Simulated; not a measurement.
**Notes on Ba$_{2}$TaCrO$_{6}$**

```xyz
10
Lattice="0.0000 3.9776 3.9776 3.9776 0.0000 3.9776 3.9776 3.9776 0.0000" Properties=species:S:1:pos:R:3 pbc="T T T"
Cr    0.0000    0.0000    0.0000
Ta    3.9776    3.9776    3.9776
Ba    1.9888    1.9888    1.9888
Ba    5.9665    5.9665    5.9665
O     1.9876    3.9776    3.9776
O     5.9676    3.9776    3.9776
O     3.9776    1.9876    3.9776
O     3.9776    5.9676    3.9776
O     3.9776    3.9776    1.9876
O     3.9776    3.9776    5.9676
```

Level: LDA, with U_eff = 3.42 eV on Cr d (all-electron-ortho-atomic projectors), collinear spin; 420 eV; 5×5×5 Γ-centred mesh; fermi-dirac occupations (width 0.1 eV); the program, fixed geometry.

Magnetic state (reached from a saved solution, and it need not be the lowest): Cr1 up.

**Question.** Give the spin moments.

**Answer.** Cr1 +2.75 μB of spin moment in Bader basins; net size 3.00 μB a cell.

**Question.** Is there a gap, and of what kind?

**Answer.** The gap is 2.25 eV, indirect or between spins (the least direct gap found is 2.56 eV). A semilocal functional usually gives too small a gap.

**Question.** Where is the largest force?

**Answer.** The largest is on O9 (and as large on other atoms): 0.30 eV/Å, components (0.00, 0.00, 0.30). It makes 180° with the line to a nearest neighbour, Cr1 at 1.99 Å, pointing away from it.

**Question.** What does the stress say?

**Answer.** The pressure is -1.5 GPa (compression positive), so with the atoms held at these fractions the cell would first shrink.

**Question.** Which orbitals make up the band edges?

**Answer.** Within 0.7 eV of the edges, the states project mainly on O p (58 %) and Cr d (37 %) below the gap and on Cr d (53 %) and Ta d (25 %) above it.

**Question.** What do density and ELF say about some of the short contacts?

**Answer.** Cr–O at 1.99 Å: least valence density 0.59 e/Å³ and ELF 0.12 there. Ta–O at 1.99 Å: least valence density 0.84 e/Å³ and ELF 0.24 there. Ba–O at 2.81 Å: least valence density 0.18 e/Å³ and ELF 0.10 there, a closed-shell (ionic or weak) contact. Both are smooth PAW fields, read partly inside the augmentation spheres.

**Question.** How is the charge shared?

**Answer.** Bader charges in e: Ba +1.51, Ta +2.76, Cr +1.80, O -1.27. In the mean Ta gives up most and O takes most.

Origin: a known structure type with other elements, at an estimated volume, so it need not be a known compound.

Cost: the run behind this (10 atoms in its input) took 45 s on 2 threads of Intel Xeon Platinum 8559C (Emerald Rapids). The command was `dft run input.yaml --threads 2 --pin off --max-ram 5120MiB --backend cpu --events-out ev --progress --plain --runs-dir out`. The host was shared, so the time is rough. The program was a development build.
